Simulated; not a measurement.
Input file for the program:

Input:
```yaml
crystal:
  lattice:
    - [9.2897771257, 0.0, 0.0]
    - [-4.6448885628, 8.0451829863, 0.0]
    - [0.0, 0.0, 3.8098239645]
  atoms:
    - { symbol: Y, position: [0.6666666667, 0.3333333333, 0.0] }
    - { symbol: Y, position: [0.3333333333, 0.6666666667, 0.5] }
    - { symbol: Ni, position: [0.0581506705, 0.6218438954, 0.0] }
    - { symbol: Ni, position: [0.5636932249, 0.9418493295, 0.0] }
    - { symbol: Ni, position: [0.3781561046, 0.4363067751, 0.0] }
    - { symbol: Ni, position: [0.2788807747, 0.1280891685, 0.0] }
    - { symbol: Ni, position: [0.8492083939, 0.7211192253, 0.0] }
    - { symbol: Ni, position: [0.8719108315, 0.1507916061, 0.0] }
    - { symbol: Ni, position: [0.4259405087, 0.0494046168, 0.5] }
    - { symbol: Ni, position: [0.6234641082, 0.5740594913, 0.5] }
    - { symbol: Ni, position: [0.9505953832, 0.3765358918, 0.5] }
    - { symbol: Ni, position: [0.0953717607, 0.885983596, 0.5] }
    - { symbol: Ni, position: [0.7906118352, 0.9046282393, 0.5] }
    - { symbol: Ni, position: [0.114016404, 0.2093881648, 0.5] }
    - { symbol: As, position: [0.2897678763, 0.8852212895, 0.0] }
    - { symbol: As, position: [0.5954534132, 0.7102321237, 0.0] }
    - { symbol: As, position: [0.1147787105, 0.4045465868, 0.0] }
    - { symbol: As, position: [0.4054659516, 0.2977732781, 0.5] }
    - { symbol: As, position: [0.8923073265, 0.5945340484, 0.5] }
    - { symbol: As, position: [0.7022267219, 0.1076926735, 0.5] }
    - { symbol: As, position: [0.0, 0.0, 0.0] }
kpoints:
  mp_grid: { grid: [5, 5, 11] }
hamiltonian:
  xc: r2scan
  pseudopotentials: { kind: paw }
scf:
  occupations: { method: gaussian, width: 0.05 }
relax:
  f_tol: 0.01
  max_steps: 60
  cell: { stress_tol: 0.015 }
output: { eigenvalues: true }
```

Output (shortened):

```
Pseudopotential: Y, paw, valence charge 11
Pseudopotential: Ni, paw, valence charge 18
Pseudopotential: As, paw, valence charge 15
Functional definition: r2SCAN
Crystal: 21 atoms, lattice volume = 284.738 Å³
Basis set: ecut = 500 eV, 7201 PW (Γ), exchange–correlation on 288×288×120 points (64 copies of the dense FFT grid, shifted against one another)
Bands: 206, of which v1, the nominal top of the filled ones, is band 172 counted from 1 (171 counted from 0)
Symmetry: 6 space group operations
Space group: P-6 (ITA 174), of the structure as read, at distance tolerance 6.6e-5 Å
k-points: 30 of 275 (time reversal used)
SCF iter   1: F=—  HF=-111925.898422 eV  |F-HF|=—  |Δ(HF+E_count)|=         —  Δρ=2.69e-2  dr2=1.74e0  dr2_τ=5.82e-1  ethr=1.77e-3  ⟨swp⟩=5.0  Hψ=20137  notcnv=0  defer=522
preconditioner: auto → Kerker (q_TF=auto, 2.814 Å⁻¹)
SCF iter   2: F=—  HF=-111926.773929 eV  |F-HF|=—  |Δ(HF+E_count)|=   8.76e-1  Δρ=1.51e-2  dr2=3.73e-1  dr2_τ=1.31e-2  ethr=5.07e-4  ⟨swp⟩=3.0  Hψ=12059  notcnv=0  defer=835
SCF iter   3: F=—  HF=-111926.727621 eV  |F-HF|=—  |Δ(HF+E_count)|=   4.63e-2  Δρ=1.28e-2  dr2=4.17e-1  dr2_τ=1.25e-3  ethr=1.09e-4  ⟨swp⟩=3.0  Hψ=10877  notcnv=0  defer=835
SCF iter   4: F=—  HF=-111926.711390 eV  |F-HF|=—  |Δ(HF+E_count)|=   1.62e-2  Δρ=1.02e-2  dr2=2.92e-1  dr2_τ=1.14e-3  ethr=1.09e-4  ⟨swp⟩=2.1  Hψ=7042  notcnv=0  defer=835
SCF iter   5: F=—  HF=-111926.686804 eV  |F-HF|=—  |Δ(HF+E_count)|=   2.46e-2  Δρ=2.48e-3  dr2=2.15e-2  dr2_τ=3.16e-4  ethr=8.52e-5  ⟨swp⟩=2.0  Hψ=7275  notcnv=0  defer=831
SCF iter   6: F=—  HF=-111926.691704 eV  |F-HF|=—  |Δ(HF+E_count)|=   4.90e-3  Δρ=4.62e-3  dr2=5.25e-2  dr2_τ=2.14e-4  ethr=6.27e-6  ⟨swp⟩=2.0  Hψ=7729  notcnv=0  defer=830
SCF iter   7: F=—  HF=-111926.689991 eV  |F-HF|=—  |Δ(HF+E_count)|=   1.71e-3  Δρ=1.25e-3  dr2=7.24e-3  dr2_τ=2.34e-5  ethr=6.27e-6  ⟨swp⟩=2.0  Hψ=7316  notcnv=0  defer=830
SCF iter   8: F=—  HF=-111926.689631 eV  |F-HF|=—  |Δ(HF+E_count)|=   3.60e-4  Δρ=9.32e-4  dr2=2.51e-3  dr2_τ=1.07e-5  ethr=2.11e-6  ⟨swp⟩=2.0  Hψ=7340  notcnv=0  defer=830
SCF iter  17: F=-111926.689524 eV  HF=-111926.689524 eV  |F-HF|=2.42e-8  |Δ(HF+E_count)|=   2.18e-9  Δρ=3.27e-6  dr2=3.65e-8  dr2_τ=2.48e-10  ethr=2.92e-11  ⟨swp⟩=3.0  Hψ=21993  notcnv=0
SCF 1 converged in 17 iterations: F = -111926.689524 eV  dr2 = 3.65e-8
relax step   1: F+E_penalty+E_count = -111926.68952379 eV  Δ(F+E_penalty+E_count) = +0.000e0 eV  max|allowed force component| = 1.017e-2 eV/Å  Δτ_max = 0.0000 Å  P = -0.018 GPa  Ω = 284.738 Å³  (17 SCF iters, dr2 threshold 1.00e-7 eV, accepted)
Crystal: 21 atoms, lattice volume = 284.724 Å³
iter 1 solved again at ethr=1.58e-8 eV; its pass at ethr=3.10e-3 eV (dr2=5.42e-5 eV) is discarded
SCF iter   1: F=—  HF=-111926.689642 eV  |F-HF|=—  |Δ(HF+E_count)|=         —  Δρ=1.11e-4  dr2=5.23e-5  dr2_τ=1.45e-4  ethr=1.58e-8  ⟨swp⟩=2.0  Hψ=23332  notcnv=0
preconditioner: auto → Kerker (q_TF=auto, 2.814 Å⁻¹)
SCF iter   2: F=—  HF=-111926.689741 eV  |F-HF|=—  |Δ(HF+E_count)|=   9.85e-5  Δρ=9.38e-5  dr2=1.64e-5  dr2_τ=2.00e-7  ethr=1.52e-8  ⟨swp⟩=2.0  Hψ=11122  notcnv=0
SCF iter   3: F=—  HF=-111926.689587 eV  |F-HF|=—  |Δ(HF+E_count)|=   1.54e-4  Δρ=1.82e-4  dr2=9.43e-5  dr2_τ=2.44e-7  ethr=4.78e-9  ⟨swp⟩=2.0  Hψ=11058  notcnv=0  recentre
SCF iter   4: F=—  HF=-111926.689582 eV  |F-HF|=—  |Δ(HF+E_count)|=   4.98e-6  Δρ=2.66e-5  dr2=2.53e-6  dr2_τ=7.15e-8  ethr=4.78e-9  ⟨swp⟩=2.0  Hψ=7760  notcnv=0
SCF iter   5: F=—  HF=-111926.689582 eV  |F-HF|=—  |Δ(HF+E_count)|=   1.25e-7  Δρ=2.60e-5  dr2=1.89e-6  dr2_τ=1.16e-8  ethr=7.36e-10  ⟨swp⟩=2.0  Hψ=7305  notcnv=0
SCF iter   6: F=—  HF=-111926.689582 eV  |F-HF|=—  |Δ(HF+E_count)|=   7.54e-8  Δρ=1.25e-5  dr2=4.65e-7  dr2_τ=2.47e-9  ethr=5.50e-10  ⟨swp⟩=1.0  Hψ=6180  notcnv=0
SCF iter   7: F=—  HF=-111926.689582 eV  |F-HF|=—  |Δ(HF+E_count)|=   5.90e-8  Δρ=1.67e-5  dr2=6.41e-7  dr2_τ=6.67e-9  ethr=1.36e-10  ⟨swp⟩=2.0  Hψ=11057  notcnv=0
SCF iter   8: F=—  HF=-111926.689582 eV  |F-HF|=—  |Δ(HF+E_count)|=   7.17e-8  Δρ=3.94e-6  dr2=4.88e-8  dr2_τ=4.24e-10  ethr=1.36e-10  ⟨swp⟩=2.0  Hψ=7676  notcnv=0
SCF iter  11: F=-111926.689582 eV  HF=-111926.689582 eV  |F-HF|=1.99e-9  |Δ(HF+E_count)|=   1.88e-9  Δρ=7.37e-7  dr2=2.50e-9  dr2_τ=8.26e-12  ethr=1.89e-12  ⟨swp⟩=4.7  Hψ=21781  notcnv=0
SCF 2 converged in 11 iterations: F = -111926.689582 eV  dr2 = 2.50e-9
relax step   2: F+E_penalty+E_count = -111926.68958155 eV  Δ(F+E_penalty+E_count) = -5.776e-5 eV  max|allowed force component| = 6.908e-3 eV/Å  Δτ_max = 0.0008 Å  P = -0.008 GPa  Ω = 284.724 Å³  energy of the carried Pulay correction = +1.187e-5 eV  (11 SCF …
Crystal: 21 atoms, lattice volume = 284.724 Å³
iter 1 solved again at ethr=1.03e-7 eV; its pass at ethr=3.10e-3 eV (dr2=3.52e-4 eV) is discarded
SCF iter   1: F=—  HF=-111926.689736 eV  |F-HF|=—  |Δ(HF+E_count)|=         —  Δρ=4.07e-6  dr2=2.98e-8  dr2_τ=3.75e-10  ethr=1.03e-7  ⟨swp⟩=4.0  Hψ=39284  notcnv=0
preconditioner: auto → Kerker (q_TF=auto, 2.814 Å⁻¹)
SCF iter   2: F=—  HF=-111926.689579 eV  |F-HF|=—  |Δ(HF+E_count)|=   1.57e-4  Δρ=7.48e-6  dr2=9.91e-8  dr2_τ=5.31e-10  ethr=8.68e-12  ⟨swp⟩=3.1  Hψ=16190  notcnv=0
SCF iter   3: F=—  HF=-111926.689579 eV  |F-HF|=—  |Δ(HF+E_count)|=   1.25e-8  Δρ=2.46e-6  dr2=1.06e-8  dr2_τ=6.92e-11  ethr=8.68e-12  ⟨swp⟩=2.0  Hψ=7950  notcnv=0
SCF iter   4: F=—  HF=-111926.689579 eV  |F-HF|=—  |Δ(HF+E_count)|=  5.82e-10  Δρ=1.87e-6  dr2=6.90e-9  dr2_τ=3.32e-11  ethr=3.10e-12  ⟨swp⟩=1.1  Hψ=6184  notcnv=0
SCF iter   5: F=—  HF=-111926.689579 eV  |F-HF|=—  |Δ(HF+E_count)|=  5.82e-10  Δρ=3.43e-7  dr2=3.68e-10  dr2_τ=6.23e-12  ethr=2.01e-12  ⟨swp⟩=2.0  Hψ=7039  notcnv=0
SCF iter   6: F=—  HF=-111926.689579 eV  |F-HF|=—  |Δ(HF+E_count)|=  2.91e-10  Δρ=1.19e-6  dr2=3.18e-9  dr2_τ=1.04e-11  ethr=1.00e-12  ⟨swp⟩=1.1  Hψ=6190  notcnv=0
SCF iter   7: F=—  HF=-111926.689579 eV  |F-HF|=—  |Δ(HF+E_count)|=  1.60e-10  Δρ=3.39e-7  dr2=2.50e-10  dr2_τ=8.96e-13  ethr=1.00e-12  ⟨swp⟩=1.0  Hψ=6180  notcnv=0
SCF iter   8: F=—  HF=-111926.689579 eV  |F-HF|=—  |Δ(HF+E_count)|=  1.46e-11  Δρ=2.67e-7  dr2=1.62e-10  dr2_τ=5.12e-13  ethr=1.00e-12  ⟨swp⟩=1.0  Hψ=6180  notcnv=0
SCF iter  10: F=-111926.689579 eV  HF=-111926.689579 eV  |F-HF|=1.46e-11  |Δ(HF+E_count)|=  1.46e-11  Δρ=8.40e-8  dr2=1.53e-11  dr2_τ=5.86e-14  ethr=1.00e-12  ⟨swp⟩=5.4  Hψ=27715  notcnv=0
SCF 3 converged in 10 iterations: F = -111926.689579 eV  dr2 = 1.53e-11
relax step   3: F+E_penalty+E_count = -111926.68957886 eV  Δ(F+E_penalty+E_count) = +2.687e-6 eV  max|allowed force component| = 6.914e-3 eV/Å  Δτ_max = 0.0000 Å  P = -0.008 GPa  Ω = 284.724 Å³  stress off target by 1.11e-2 GPa  SCF on the basis re-selected …
basis re-selected at this cell: Δ(F+E_penalty+E_count) = +2.687e-6 eV, ΔP =  0.000 GPa vs the last step
the relaxation is at rest under the 6 symmetry operations that the run kept from its start: a minimum is not shown …
SCF converged after 10 iterations
Free energy (F): -111926.689579 eV
Harris-Foulkes:  -111926.689579 eV  (|F-HF|=1.46e-11)
Internal energy: -111926.673026 eV  (E = F + TS)
E sigma→0 (E₀):  -111926.681303 eV
Entropy (-TS):   -0.016552 eV (-0.788 meV/atom)
Fermi energy:    16.840905 eV
--- Per-component energies (eV) ---
  E_band       = -5174.467656
  E_kinetic    = 4771.119393
  E_local      = -60204.420660  (includes V_loc(G=0)·N_el)
  E_nonlocal   = 3178.173061
  E_hartree    = 27404.660051
  E_xc         = -1809.388792
  E_vxc        = -2450.657916  (∫ρ·V_xc dr)
  E_paw        = -38430.656600  (= ΣΔE_a)
  E_vpaw       = -5437.252357  (= ΣTr[D̂ρ^β])
  E_aug_tail   = 0.002765  (compensation charges beyond the density's cutoff)
  E_vtau       = 159.247860  (kinetic-family band-sum trace: ∫τ·v_τ [+ j·A + Jᵃ·Aᵃ] dr)
  E_ewald      = -46822.051660
  E_core_change = -14.110584  (= ΣΔE_core)
  E_smearing   = -0.016552  (= −TS)
  E_closure    = 0.000000  (closes the sum)
  Σ components = -111926.689579   (vs F -111926.689579, Δ=0.00e0)
  [band-id]    e_kinetic+e_local+e_nonlocal+2·e_hartree+e_vxc+e_vpaw+e_augmentation_tail+e_vtau = -5174.467752   (vs E_band -5174.467656, Δ=-9.68e-5)
--- Forces (eV/Å), atoms counted from 1 ---
  atom   1  Y      0.00000000     0.00000000     0.00000000
  atom   2  Y      0.00000000     0.00000000     0.00000000
  atom   3  Ni    -0.00320205    -0.00428568     0.00000000
  atom   4  Ni    -0.00211048     0.00491589     0.00000000
  atom   5  Ni     0.00531253    -0.00063021     0.00000000
  atom   6  Ni    -0.00004288    -0.00106188     0.00000000
  atom   7  Ni    -0.00089817     0.00056807     0.00000000
  atom   8  Ni     0.00094105     0.00049380     0.00000000
  atom   9  Ni    -0.00477866    -0.00347997     0.00000000
  atom  10  Ni    -0.00062441     0.00587842     0.00000000
  atom  11  Ni     0.00540307    -0.00239846     0.00000000
  atom  12  Ni     0.00099461     0.00691419     0.00000000
  atom  13  Ni     0.00549056    -0.00431845     0.00000000
  atom  14  Ni    -0.00648517    -0.00259574     0.00000000
  atom  15  As     0.00530091     0.00455841     0.00000000
  atom  16  As     0.00129724    -0.00686993     0.00000000
  atom  17  As    -0.00659816     0.00231152     0.00000000
  atom  18  As    -0.00011593     0.00319636     0.00000000
  atom  19  As     0.00282610    -0.00149778     0.00000000
  atom  20  As    -0.00271016    -0.00169858     0.00000000
  atom  21  As     0.00000000     0.00000000     0.00000000
  max |Σ_I F_I| component: 3.36e-17 eV/Å
--- Stress (GPa, compression-positive) ---
       -0.006716       0.000000       0.000000
        0.000000      -0.006716       0.000000
        0.000000       0.000000      -0.011078
  P = ⅓ Tr σ = -0.0082 GPa (-0.082 kbar)
--- Band table (eV; the first three rows and the last of 30) ---
  k-point 0: bands = ["-90.2101", "-90.2100", "-90.2100", "-90.0677", "-90.0677", "-90.0677", "-90.0617", "-90.0617", "-90.0617", "-89.8271", "-89.8263", "-89.8263", "-49.2700", "-49.2696", "-49.2696", "-49.1459", "-49.1459", "-49.1458", "-49.1149", …
  k-point 1: bands = ["-90.2101", "-90.2100", "-90.2100", "-90.0677", "-90.0677", "-90.0677", "-90.0618", "-90.0617", "-90.0617", "-89.8271", "-89.8263", "-89.8263", "-49.2700", "-49.2696", "-49.2696", "-49.1459", "-49.1458", "-49.1458", "-49.1148", …
  k-point 2: bands = ["-90.2100", "-90.2100", "-90.2100", "-90.0676", "-90.0676", "-90.0676", "-90.0619", "-90.0618", "-90.0618", "-89.8271", "-89.8263", "-89.8263", "-49.2699", "-49.2696", "-49.2696", "-49.1460", "-49.1458", "-49.1458", "-49.1146", …
  k-point 29: bands = ["-90.2100", "-90.2100", "-90.2100", "-90.0673", "-90.0673", "-90.0673", "-90.0621", "-90.0621", "-90.0621", "-89.8271", "-89.8263", "-89.8263", "-49.2699", "-49.2695", "-49.2695", "-49.1463", "-49.1457", "-49.1456", "-49.1145", …
--- Relaxed structure (2 steps of the walk, 2 accepted, 1 SCFs on fresh bases) ---
  F+E_penalty+E_count = -111926.68957886 eV   max|allowed force component| = 6.914e-3 eV/Å   (the final SCF, on the basis selected at the relaxed cell)
  cell:  # Å, volume = 284.7243 Å³
    - [9.289068236043033, -2.8865312773113704e-11, 0.0]
    - [-4.6445341179965185, 8.044569069914804, 0.0]
    - [0.0, 0.0, 3.8102160808064216]
  atoms:
    - { symbol: Y, position: [0.6666666666666665, 0.3333333333333332, 0.0] }
    - { symbol: Y, position: [0.33333333333333326, 0.6666666666666665, 0.4999999999999999] }
    - { symbol: Ni, position: [0.05812995653396896, 0.6218317910710649, 0.0] }
    - { symbol: Ni, position: [0.563701834537096, 0.9418700434660306, 0.0] }
    - { symbol: Ni, position: [0.3781682089289349, 0.4362981654629038, 0.0] }
    - { symbol: Ni, position: [0.2788859637843827, 0.1281104461431591, 0.0] }
    - { symbol: Ni, position: [0.8492244823587762, 0.721114036215617, 0.0] }
    - { symbol: Ni, position: [0.8718895538568406, 0.15077551764122357, 0.0] }
    - { symbol: Ni, position: [0.4258881677229749, 0.049390244487572586, 0.4999999999999999] }
    - { symbol: Ni, position: [0.6235020767645976, 0.5741118322770248, 0.4999999999999999] }
    - { symbol: Ni, position: [0.9506097555124273, 0.3764979232354022, 0.4999999999999999] }
    - { symbol: Ni, position: [0.0954427711638155, 0.8860848529977169, 0.4999999999999999] }
    - { symbol: Ni, position: [0.7906420818339016, 0.9045572288361843, 0.4999999999999999] }
    - { symbol: Ni, position: [0.11391514700228274, 0.20935791816609817, 0.4999999999999999] }
    - { symbol: As, position: [0.2898001558020767, 0.8852463484243828, 0.0] }
    - { symbol: As, position: [0.5954461926223062, 0.7101998441979231, 0.0] }
    - { symbol: As, position: [0.11475365157561691, 0.40455380737769353, 0.0] }
    - { symbol: As, position: [0.4054472723175024, 0.29780559501137144, 0.4999999999999999] }
    - { symbol: As, position: [0.8923583226938689, 0.5945527276824973, 0.4999999999999999] }
    - { symbol: As, position: [0.7021944049886284, 0.10764167730613099, 0.4999999999999999] }
    - { symbol: As, position: [1.1219220959227957e-17, -2.1807952269307313e-17, 0.0] }
```

Cost: about 40 core-minutes (a rough figure) on shared cores.

The first step of the workflow began from a Materials Project structure, measured or hypothetical; the Crystallography Open Database copy checked does not list it. Its standing as an ambient phase is unchecked. The r²SCAN relaxation kept the symmetry of its start; whether a distortion lowers the energy is not shown. No spin polarisation was allowed. Spin–orbit coupling is left out wherever it is not named.

Potentials: the later of the program's two PAW sets.

The program is a plane-wave DFT code.
